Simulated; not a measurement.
(001) slab cut from the bulk of Ca2Bi, 15 Å of vacuum:

```
CELL_PARAMETERS angstrom
4.86305 0.00000 0.00000
0.00000 4.86305 0.00000
0.00000 0.00000 27.37916
ATOMIC_POSITIONS crystal
Bi 0.00000 0.00000 0.27393
Ca 0.50000 0.50000 0.29702
Ca 0.00000 0.00000 0.39196
Bi 0.50000 0.50000 0.41506
Ca 0.00000 0.50000 0.50000
Ca 0.50000 0.00000 0.50000
Bi 0.50000 0.50000 0.58494
Ca 0.00000 0.00000 0.60804
Ca 0.50000 0.50000 0.70298
Bi 0.00000 0.00000 0.72607
```

Computed with DFT PBE, scalar-relativistic, plane waves, PAW. Settings: cutoff 420 eV, Γ-centred mesh 7×7×1 on the computed 10-atom cell, Gaussian smearing of 0.10 eV; no spin polarisation. A dipole correction removes the field between periodic images along c.

This base run converges in 11 iterations with a largest force of 0.429 eV/Å and a work function of 4.87 eV on the top face.

One setting at a time is then changed, some of them on purpose to poor values; changes count from the base run, energies are extrapolated to zero smearing, atoms stay where they are, a change of functional drops any dispersion correction, and risky runs are capped at 50 to 100 iterations. The slab isn't stoichiometric (Ca3Bi2).

Q: What does each change do? k mesh 10×10×1; k mesh 2×2×1; cutoff 200 eV; vacuum of 10 Å; functional r2SCAN (500 eV); k mesh 7×7×3; k mesh 1×7×1; dipole correction along a.

A:
```csv
change,outcome,SCF iterations,ΔE (meV/atom),Δφ top (eV),largest force (eV/Å),largest change of a force (eV/Å)
k mesh 10×10×1,converged,11,+3.1,-0.05,0.405,0.029
k mesh 2×2×1,converged,10,+106.1,-0.56,0.313,0.187
cutoff 200 eV,converged with warnings,13,+4469.4,+0.04,0.551,0.176
vacuum of 10 Å,converged with warnings,11,0.0,0.00,0.429,0.000
functional r2SCAN (500 eV),converged,12,,+0.22,0.509,0.102
k mesh 7×7×3,converged,11,0.0,0.00,0.429,0.000
k mesh 1×7×1,converged with warnings,14,+364.1,-0.17,0.538,0.228
dipole correction along a,converged with warnings,11,+0.7,,0.486,0.221
```

Spin-orbit coupling is left out, which matters for the bands of heavy elements. 

Cost: 9 runs of about 6.3 core-minutes in all, on Intel Xeon Platinum 8559C (Emerald Rapids) (shared hosts).